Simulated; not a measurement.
**Notes on SbRh**

```
Rh Sb
1.0
     0.00000    2.86284    2.86284
     2.86284    0.00000    2.86284
     2.86284    2.86284    0.00000
Rh Sb
1 1
Direct
  0.00000 0.00000 0.00000
  0.50000 0.50000 0.50000
```

Method: r2SCAN, no spin polarisation; PAW, plane waves to 500 eV, 10×10×10 Γ-centred mesh, fermi-dirac occupations (width 0.1 eV), atoms fixed.

**Stress.** The pressure is -15.8 GPa (compression positive), so with the atoms held at these fractions the cell would first shrink.
**Contacts.** Rh–Sb at 2.86 Å: least valence density 0.30 e/Å³ and ELF 0.42 there. Both are smooth PAW fields, read partly inside the augmentation spheres.
**At the Fermi level.** It is a metal, with about 1.6 states/eV a cell as the mean within 0.25 eV of the Fermi level, mostly Rh d (53 %) and Sb p (29 %).
**Formation energy.** 0.10 eV an atom against the elements' usual phases (free molecules for gases, crystals otherwise, with no correction for O₂ or N₂), so at this geometry it isn't bound against them. Relaxing would lower it.

Origin: a known structure type with other elements, at an estimated volume, so it need not be a known compound. Caveats: atoms or cell far from equilibrium.

The run behind this (2 atoms in its input) took 21 s on one thread (processor not recorded). The program was a development build.
